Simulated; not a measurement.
A geometry of Zr away from equilibrium: step 2 of the relaxation of a relaxed Zr cell displaced along its unstable phonon at q = (0, 0, ½) of its primitive reciprocal cell (78i cm⁻¹), largest move 0.15 Å. These are PBE (plane waves to 420 eV, PAW, scalar-relativistic) values and carry that method's errors. Γ-centred k-mesh 12×12×6 on the run's cell (coarser than for final values), Fermi–Dirac smearing 0.05 eV.

```yaml
crystal:
  lattice:
    - [3.01662, 0.00000, 0.00000]
    - [-1.50831, 2.62142, 0.00000]
    - [0.00000, 0.00000, 5.96843]
  atoms:
    - { symbol: Zr, position: [0.06600, 0.13200, 0.00000] }
    - { symbol: Zr, position: [0.93400, 0.86800, 0.50000] }
```

Which atoms carry the largest force, and which way does it point?

0.47 eV/Å, on Zr1, Zr2 (atoms numbered as listed); on Zr1 its components are (0.00, 0.47, 0.00).

What is the pressure?

-0.3 GPa, compression positive.

How far above the relaxed end point is this geometry?

0.26 eV/atom; the path ends in P6₃/mmc (No. 194) (hcp (Mg type)).

No spin polarisation in the result.

The run could not lose the symmetry of its start.

Of the parent cell (P6/mmm (No. 191)): it is a generated cell of Zr: the first start was made by placing the elements on the sites of a structure type, and the end was not matched to a known phase here, so it may be hypothetical. Known forms of Zr include space group No. 194.
